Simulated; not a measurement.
C (R-3m), relaxed with r²SCAN (plane waves, PAW): a = b = 2.508 Å, c = 18.674 Å, α = β = 90.00°, γ = 120.00°.

| Property | Result |
|---|---|
| gap (eV) | 4.71 |
| B₀ by P(V) fit (GPa) | 450 |
| K_Hill (GPa) | 450 |
| G_Hill (GPa) | 552 |
| electron conductivity mass (mₑ) | 0.46 |
| Θ_D (K) | 2280 |

### Question
The same phase is relaxed and computed with PBEsol in the same code. What are the cell and these values now?

### Answer
a = b = 2.503 Å, c = 18.637 Å, α = β = 90.00°, γ = 120.00°.

* **gap (eV)**: 4.39
* **B₀ by P(V) fit (GPa)**: 450
* **K_Hill (GPa)**: 450
* **G_Hill (GPa)**: 531
* **electron conductivity mass (mₑ)**: 0.49
* **Θ_D (K)**: 2240

Not the usual ambient phase: C, R-3m (C on 6c, C on 6c, C on 6c). All cells were relaxed under the symmetry of their starts (and spin orders); stability against distortions was not tested throughout.

Potentials: the earlier of the program's two PAW sets. The files were generated under PBE; for other functionals the program regenerates the frozen cores, and for LDA and PBEsol the local potential too.

The program is a plane-wave DFT code.
